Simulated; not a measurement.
## Trial structures of CsLi2Br3

CsLi2Br3 was placed in 7 structures, taken from a database of computed structures, borrowed from other compounds or built from prototypes, and relaxed with PBEsol and then r2SCAN+rVV10, symmetry kept. Energies are static, from a final single point; gaps are the least over its mesh and special points. Computed values for non-magnetic cells; some structures come from databases, others from prototypes and may be hypothetical.

```
                       start  ends in  volume (Å³/atom)  energy, r2SCAN+rVV10 (meV/atom)  gap, r2SCAN+rVV10 (eV)    shaken (PBEsol)
      CeAl2Cu3 type (No. 65)     Cmmm             34.42                              245                    2.56      falls 166 meV
database cell Immm (6 atoms)     Immm             28.34                                0                    5.08  returns (6 atoms)
      LaAl2Cu3 type (No. 65)     Cmmm             34.45                              245                    2.56      falls 213 meV
      CaSm2S3 type (No. 164)    P-3m1             27.09                               88                    4.20  returns (6 atoms)
       YB2Ru3 type (No. 191)   P6/mmm             27.16                              142                    3.95       falls 97 meV
     MnCd2Te3 type (No. 156)     P3m1             33.11                              165                    3.63       falls 36 meV
       SrCu2O3 type (No. 65)     Cmmm             34.15                              122                    4.11       falls 91 meV
```
Energies count from the lowest cell; the last column tells what a randomly displaced small cell does when relaxed without symmetry, which tests only the distortions that fit it.

Of the symmetric cells the lowest is the one started from database cell Immm (6 atoms), which ends in Immm (No. 71), 88 meV an atom below the next (CaSm2S3 type (No. 164)). With PBEsol some shaken cells land within 15 meV an atom of the lowest symmetric one. Other structures, not tried here, could lie lower.

The start from LaAl2Cu3 type (No. 65) relaxes into the same structure as CeAl2Cu3 type (No. 65). The falls are PBEsol's, in meV an atom on the shaken cell's own mesh; a cell that falls isn't a minimum, and its place in the table may change once it distorts.

The cells in order of energy (the first three):
- database cell Immm (6 atoms): Immm, 28.34 Å³ an atom. Around Cs lie 8 Br at 3.63–3.71 Å; around Li lie 5 Br at 2.52–2.82 Å; around Br lie 4 Li at 2.59–2.82 Å and 2 Cs at 3.71 Å; around Br lie 2 Li at 2.52 Å and 4 Cs at 3.63 Å.
- CaSm2S3 type (No. 164): P-3m1, 27.09 Å³ an atom. Cs has 6 Br at 3.48 Å; Li has 6 Br at 2.80–2.82 Å; Br has 3 Li at 2.80 Å and 3 Cs at 3.48 Å; Br has 6 Li at 2.82 Å.
- SrCu2O3 type (No. 65): Cmmm, 34.15 Å³ an atom. Cs is surrounded by 8 Br at 3.61–3.64 Å; Li is surrounded by 4 Br at 2.53–2.68 Å; Br is surrounded by 3 Li at 2.53–2.68 Å and 2 Cs at 3.64 Å; Br is surrounded by 2 Li at 2.64 Å and 4 Cs at 3.61 Å.

The lowest symmetric cell:
```
Cs Li Br
1.0
    -2.32398    2.79195    6.55185
     2.32398   -2.79195    6.55185
     2.32398    2.79195   -6.55185
Cs Li Br
1 2 3
Direct
  0.00000 0.50000 0.50000
  0.30772 0.80772 0.50000
  0.69228 0.19228 0.50000
  0.77938 0.77938 0.00000
  0.22062 0.22062 0.00000
  0.50000 0.00000 0.50000
```

Spin-orbit coupling is left out.

Wall times with 6 atoms in the input: r2SCAN+rVV10 single point (7 runs), 18 to 36 s each; PBEsol relaxation (14 runs), 19 s to 14 min each; r2SCAN+rVV10 relaxation (7 runs), 32 s to 2.3 min each. They ran on 2 threads of various AMD EPYC, Arm Neoverse and Intel Xeon processors. Launch command: `dft run input.yaml --threads 2 --pin off --max-ram 2211MiB --backend cpu --events-out ev --progress --plain --runs-dir out`. The times give a sense of scale, and aren't a controlled comparison. The hosts were shared, so the times are rough. The program was a development build.
